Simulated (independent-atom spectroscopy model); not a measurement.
# Electron backscattering and penetration of Co₂TcO₄

Material: Co₂TcO₄, density 5.915 g/cm³ (from a DFT-relaxed cell). Monte Carlo simulation with 6000 electron tracks, free-atom Dirac elastic cross sections and the Joy-Luo stopping power; no straggling, secondaries or channelling.

Beam tilt 60° from the normal.

```tsv
beam (keV)	backscatter coefficient	mean exit energy / beam energy	depth holding 99 % of tracks (nm)	median deposition depth (nm)	radius holding 90 % of exits (nm)
2	0.45	0.71	35	8.0	23
7	0.47	0.76	240	62	150
50	0.50	0.78	6500	1800	4100
```

Run: 0.98 s of CPU time on 1 thread of Intel(R) Xeon(R) Processor @ 2.60GHz (shared host), peak memory 0.87 GiB.
